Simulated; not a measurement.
Be₁₂W in space group I4/mmm (No. 139; Be on 8i, Be on 8f, Be on 8j, W on 2a), plane-wave PAW r²SCAN, all energies at zero smearing, with the estimated change up to a 700 eV cutoff added, with one set of potentials and settings (totals compare only within such a set). Cell of 13 atoms (12 Be, 1 W): -11518.716 eV.

| element | reference phase | E (eV/atom) |
|---|---|---|
| Be | P6_3/mmc, 2 atoms in the cell | -93.3347 |
| W | Im-3m, 1 atoms in the cell | -10397.2967 |

Formation energy per atom, worked out: (-11518.716 − 12×(-93.3347) − 1×(-10397.2967))/13 = -0.108 eV/atom (-10 kJ per mol of atoms), at 0 K, without zero-point energy or fitted corrections.

The workflow started from a Materials Project entry (that database holds measured and hypothetical structures alike); the Crystallography Open Database copy checked does not list it. Its standing as an ambient phase is unchecked. Symmetry was held in the r²SCAN relaxation; its stability against distortions is not shown here. The run is not spin-polarised. The references are the lowest solids computed at this level, not always the standard phases. Spin–orbit coupling is left out wherever it is not named.

Potentials: the later of the program's two PAW sets.
